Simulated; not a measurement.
BeCdS2 in space group P3m1 (No. 156; Cd on 1b, S on 1b, Be on 1c, S on 1c) at seven volumes, PBEsol in a plane-wave PAW code, shape and atoms relaxed at each. One row is withheld.

```
V (Å³/atom)  P (GPa)
-----------  -------
17.311          7.66
17.882          4.72
18.452             ?
19.023          0.00
19.594         -1.90
20.164         -3.53
20.735         -4.95
```

**Question.** Fit the shown pressures and predict the withheld one.

**Answer.** Third-order Birch–Murnaghan: P = (3/2)B₀(x^(7/2) − x^(5/2))[1 + (3/4)(B′ − 4)(x − 1)] with x = (V₀/V)^(2/3). Least squares on the six rows gives V₀ = 19.022 Å³/atom, B₀ = 67.79 GPa, B′ = 3.85. At V = 18.452, x = 1.0205 and P = 2.19 GPa. The run itself gave 2.18 GPa.

The start of the workflow was typed in or built on a structure type; neither database checked (COD, Materials Project) lists it. Whether it is the stable phase at ambient conditions was not checked. The PBEsol relaxation kept the symmetry of its start; whether a distortion lowers the energy is not shown. The volume moved by 22 % from the start of the relaxation.

Potentials: the earlier of the program's two PAW sets. The files were generated under PBE; for other functionals the program regenerates the frozen cores, and for LDA and PBEsol the local potential too.
